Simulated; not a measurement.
MoN (NiAs type, P6_3/mmc) at seven volumes, PBE in a plane-wave PAW code, shape and atoms relaxed at each. One row is withheld.

| V (Å³/atom) | P (GPa) |
|---|---|
| 9.156 | 40.35 |
| 9.458 | 24.62 |
| 9.760 | ? |
| 10.062 | 0.00 |
| 10.364 | -9.60 |
| 10.666 | -17.73 |
| 10.967 | -24.60 |

**Question.** Fit the shown pressures and predict the withheld one.

**Answer.** P = (3/2)B₀(x^(7/2) − x^(5/2))[1 + (3/4)(B′ − 4)(x − 1)] with x = (V₀/V)^(2/3). Least squares on the six rows gives V₀ = 10.062 Å³/atom, B₀ = 346 GPa, B′ = 4.47. At V = 9.760, x = 1.0205 and P = 11.29 GPa. The run itself gave 11.30 GPa.

The first step of the workflow began from a Materials Project structure, measured or hypothetical; the Crystallography Open Database copy checked does not list it. COD files the formula under space group No. 186, so this cell is another polymorph or a model. Its standing as an ambient phase is unchecked. Symmetry was held in the PBE relaxation; its stability against distortions is not shown here. No spin polarisation was allowed.

Potentials: the later of the program's two PAW sets.
